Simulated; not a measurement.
FeSbO4:
```
FeSbO4
1.0
    3.23589    -3.38372     0.00000
    3.23589     3.38372     0.00000
    0.00000     0.00000     3.05588
Fe Sb O
1 1 4
Direct
  0.50000   0.50000   0.50000
  0.00000   0.00000   0.00000
  0.30771   0.30771   0.00000
  0.69229   0.69229   0.00000
  0.19344   0.80656   0.50000
  0.80656   0.19344   0.50000
```
The run started spin-polarised and ended ferromagnetic.

Relaxed with PBEsol. Special points in fractions of this cell's reciprocal vectors: Γ (0.000, 0.000, 0.000); Y (-0.500, 0.500, 0.000); C0 (-0.479, 0.521, 0.000); Σ0 (0.479, 0.479, 0.000); Z (0.000, 0.000, 0.500); A0 (0.479, 0.479, 0.500); E0 (-0.479, 0.521, 0.500); T (-0.500, 0.500, 0.500); S (0.000, 0.500, 0.000); R (0.000, 0.500, 0.500).

### Question
List the band energies nearest the Fermi level at these points for PBEsol (plane waves, PAW).

### Answer
In eV from the Fermi level; about four levels below and three above (degenerate sets whole), none deeper than 8.9 eV; … stands for higher levels left out; points with the same levels are listed once.

| k | below | above |
|---|---|---|
| Γ ↑ | -2.25 -2.19 -1.39 -0.92 | 0.36 0.73 4.14 |
| Y ↑ | -2.86 -2.83 -2.76 -1.37 | 0.33 2.75 5.09 |
| C0 ↑ | -2.83 -2.82 -2.75 -1.38 | 0.33 2.75 5.09 |
| Z ↑ | -2.54 -1.96 -1.57 -1.18 | 3.46 7.57 … |
| A0 ↑ | -2.24 -2.23 -1.83 -1.15 -1.11 | 2.63 6.25 … |
| T ↑ | -2.23 -1.83 -1.16 -1.11 | 2.62 6.25 … |
| S ↑ | -2.93 -2.11 -2.03 -0.77 | 0.30 2.27 4.47 |
| R ↑ | -2.54 -1.82 -0.75 -0.30 | 3.93 6.79 … |
| Γ ↓ | -2.04 -1.84 -1.23 -0.67 | 0.30 0.87 1.27 |
| Y ↓ | -3.02 -2.88 -2.55 -0.42 | 0.32 0.35 1.17 |
| C0 ↓ | -3.02 -2.85 -2.54 -0.41 | 0.32 0.35 1.17 |
| Z ↓ | -3.45 -3.35 -2.76 -2.51 | 0.25 0.46 1.07 |
| A0 ↓ | -2.81 -2.49 -2.02 -1.92 | 0.21 0.30 0.65 |
| T ↓ | -2.80 -2.48 -2.01 -1.92 | 0.21 0.30 0.65 |
| S ↓ | -2.71 -2.32 -1.73 -0.08 | 0.18 0.82 2.07 |
| R ↓ | -2.94 -2.93 -2.50 -2.16 | 0.24 0.34 0.74 |

Space group Cmmm. The first step of the workflow began from a Materials Project structure, measured or hypothetical; the Crystallography Open Database copy checked does not list it. Whether it is the stable phase at ambient conditions was not checked. The PBEsol relaxation kept the symmetry of its start; whether a distortion lowers the energy is not shown. Spin order of the final state: ferromagnetic, the only order run, not a proven ground state. The cell computed holds one magnetic atom, so no antiferromagnetic order was within reach. No Hubbard U is applied. The compound may be a true metal, but semilocal functionals without U, or a wrong spin order, can also close a gap. Spin–orbit coupling is left out wherever it is not named.

Potentials: the later of the program's two PAW sets.
